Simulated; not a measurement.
**How the vibrations of Al3Ru2 change with volume**

The calculation used DFT LDA, scalar-relativistic, plane waves, PAW. Cutoff 420 eV, 16×16×16 k-points (Γ-centred), Fermi-Dirac smearing of 0.15 eV. No spin polarisation. Phonons by linear response, acoustic sum rule imposed.

Relaxed structure:
Space group I4/mmm (No. 139). a = 3.050 Å, b = 3.050 Å, c = 14.157 Å, α = 90.00°, β = 90.00°, γ = 90.00°
```csv
atom,site,symmetry,x,y,z
Al,2a,4/mmm,0.0000,0.0000,0.0000
Al,4e,4mm,0.5000,0.5000,0.3062
Ru,4e,4mm,0.5000,0.5000,0.1055
```

In a metal, frequencies depend on the k mesh and the smearing, soft modes most.

Cells at 0.98 and 1.02 times the equilibrium volume were relaxed in shape and atoms as far as symmetry leaves them free; γ = −d ln ν / d ln V, modes matched by rank.

**Question.** Give the optical frequencies at Γ (cm⁻¹) at the three volumes and the mode Grüneisen parameters.

**Answer.**
```
0.98 V    V  1.02 V     γ  degeneracy
   153  148     143  1.69           2
   194  185     176  2.43           1
   272  263     253  1.82           2
   281  269     258  2.15           1
   307  297     287  1.65           2
   374  360     347  1.86           2
   413  400     388  1.61           1
   415  403     392  1.39           1
```

**Question.** What pressures hold the two strained cells, and what bulk modulus follows?

**Answer.** 4.20 GPa at 0.98 V and -3.76 GPa at 1.02 V, so B = −dP/d ln V ≈ 199 GPa.

Wall-clock times, where recorded: LDA fixed-volume relaxation (2 runs, 5 atoms), 40 to 49 s each on 2 threads of Intel Xeon 6975P-C (Granite Rapids); LDA cell relaxation (5 atoms), 5.8 min on one thread of Intel Xeon at 2.5 GHz (Skylake/Cascade Lake); LDA phonon run (2 runs), 6.8 to 6.9 min each on 2 threads of Intel Xeon 6975P-C (Granite Rapids). This isn't a like-for-like benchmark. The hosts were shared, and the program was a development build.
